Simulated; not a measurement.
Sb:
```cif
data_Sb
_chemical_formula_sum 'Sb1'
_space_group_name_H-M_alt 'Pm-3m'
_space_group_IT_number 221
_space_group_name_Hall '-P 4 2 3'
_cell_length_a 3.08631
_cell_length_b 3.08631
_cell_length_c 3.08631
_cell_angle_alpha 90.000
_cell_angle_beta 90.000
_cell_angle_gamma 90.000
loop_
_atom_site_label
_atom_site_type_symbol
_atom_site_symmetry_multiplicity
_atom_site_Wyckoff_symbol
_atom_site_fract_x
_atom_site_fract_y
_atom_site_fract_z
_atom_site_occupancy
Sb1 Sb 1 a 0.00000 0.00000 0.00000 1
```

A property workflow with DFT-r²SCAN with PAW potentials, all on one shared machine, so costs are rough. They are CPU times relative to one bare SCF run on the 13×13×13 mesh, and much of their spread comes from the meshes listed.

| step | k-mesh, cutoff | relative cost |
|---|---|---|
| first relaxation (coarse mesh) | 11×11×11, 500 eV | [?] |
| final relaxation | 13×13×13, 500 eV | 3 |
| SCF, bands and DOS | 13×13×13 (DOS: 20×20×20), 500 eV | [?] |
| SCF and bands with spin–orbit coupling | 10×10×10, 500 eV | 8 |
| elastic tensor (finite strains) | 28×28×28, 500 eV | 100 |
| Bader charges | 13×13×13, 500 eV | [?] |
| six volumes for the equation of state | 13×13×13, 500 eV | 6 |

**Question.** Estimate the withheld costs.

**Answer.** 
- SCF, bands and DOS, relative cost: 4
- Bader charges, relative cost: 2
- first relaxation (coarse mesh), relative cost: 3

The first relaxation (coarser mesh, wider smearing, looser tolerances) ended 0.70 % from the final volume.

The first step of the workflow began from a Materials Project structure, measured or hypothetical; the Crystallography Open Database files this formula in space group No. 221, but the cells were not matched. It is not the phase usual at ambient conditions (space group No. 166). The r²SCAN relaxation kept the symmetry of its start; its stability against distortions is not shown here. As this level gives no gap, shear constants depend on the k-mesh and smearing (Fermi–Dirac, 0.1 eV here). Spin–orbit coupling is left out wherever it is not named.

Potentials: the later of the program's two PAW sets.
